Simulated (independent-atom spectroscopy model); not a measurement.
Calculated thin-foil intensities (RBEB ionisation, xraylib yields and rates) for an ideal detector. Only a fixed set of main lines is modelled (Kα, Kβ; from Sc Lℓ, Lη, Lα, Lβ1-4,6,15, Lγ1-3; from Gd Mα and Mβ, which are rough), and Siegbahn partners within 80 eV are merged at their weighted mean. Lines under 0.5 % are left out. Conditions: 300 keV beam, spectrum up to 20 keV.

Q: Which composition gives this spectrum?

```
energy (keV)  relative intensity
       0.525               100.0
       1.291                32.8
       1.328                12.4
       3.188                 2.0
       3.437                0.67
       3.604                53.7
       3.844                23.5
       3.915                 9.0
       4.101                 6.8
       4.349                 3.0
       4.600                 1.8
       5.743                 2.1
       6.491                50.0
       6.534                0.60
       7.204                 4.2
       7.248                22.1
       7.370                 5.9
       7.636                 8.4
       8.426                 3.9
       8.737                 2.5
```

In this model the signal per atom, relative to the largest, is 0.465 for the peak at 0.525, 0.931 for the peak at 6.491, 1.00 for the peak at 3.604.

A. Dy₃SbO₃
B. DySbO₄
C. Dy₂Sb₃O₂
D. Dy₂SbO₂

A: B. Assignments: 0.525 O Kα1,2, 1.291 Dy Mα1,2, 1.328 Dy Mβ, 3.188 Sb Lℓ, 3.437 Sb Lη, 3.604 Sb Lα1,2, 3.844 Sb Lβ1, 3.915 Sb Lβ3,4, 4.101 Sb Lβ2,15, 4.349 Sb Lγ1, 4.600 Sb Lγ2,3, 5.743 Dy Lℓ, 6.491 Dy Lα1,2, 6.534 Dy Lη, 7.204 Dy Lβ4, 7.248 Dy Lβ1, 7.370 Dy Lβ3, 7.636 Dy Lβ2,15, 8.426 Dy Lγ1, 8.737 Dy Lγ2,3. Intensity over signal per atom gives O 100.0/0.465 ≈ 210, Dy 50.0/0.931 ≈ 54, Sb 53.7/1.00 ≈ 54, in the ratio 4 : 1 : 1.
